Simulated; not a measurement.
Cs:
```yaml
crystal:
  lattice:
    - [0.00000, 3.87995, 3.87995]
    - [3.87995, 0.00000, 3.87995]
    - [3.87995, 3.87995, 0.00000]
  atoms:
    - { symbol: Cs, position: [0.00000, 0.00000, 0.00000] }
```

Relaxed with PBE. Special points in fractions of this cell's reciprocal vectors: Γ (0.000, 0.000, 0.000); X (0.500, 0.000, 0.500); U (0.625, 0.250, 0.625); K (0.375, 0.375, 0.750); L (0.500, 0.500, 0.500); W (0.500, 0.250, 0.750).

Q: List the band energies nearest the Fermi level at these points for plane-wave PAW PBE with spin–orbit coupling.

A: In eV from the Fermi level; about four levels below and three above (degenerate sets whole), none deeper than 8.9 eV; points with the same levels are listed once.

| k | below | above |
|---|---|---|
| Γ | -1.76 -1.76 | 2.33 2.33 2.33 2.33 |
| X | – | 0.18 0.18 0.96 0.96 |
| U | – | 0.54 0.54 0.82 0.82 |
| L | -0.12 -0.12 | 0.65 0.65 2.18 2.18 |
| W | – | 0.66 0.66 1.06 1.06 |

Space group Fm-3m (fcc (Cu type)). The cell is a constructed one: a structure type filled with these elements; the Crystallography Open Database files this formula in space group No. 225, but the cells were not matched. It is not the phase usual at ambient conditions (space group No. 229). Symmetry was held in the PBE relaxation; its stability against distortions is not shown here.

Potentials: the later of the program's two PAW sets.
